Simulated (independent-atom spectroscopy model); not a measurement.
**Ion backscattering of Tb₄Sb₃**

Material: Tb₄Sb₃, density 8.654 g/cm³ (from a cell in the Crystallography Open Database). Calculated for a thin film: kinematic factor at the mean atomic weight, Rutherford cross section in the laboratory frame with L'Ecuyer screening, area = atoms × cross section. Energy loss, isotope splitting and nuclear resonances are left out, resolution is ideal, and atoms about as light as the ion give no peak.

Conditions: 2 MeV ⁴He ions, scattering angle 120°.

```csv
energy (keV),assignment,relative intensity,kinematic factor,cross section (b/sr)
1812,Sb,46.3,0.9061,5.93
1854,Tb,100.0,0.9272,9.60
```
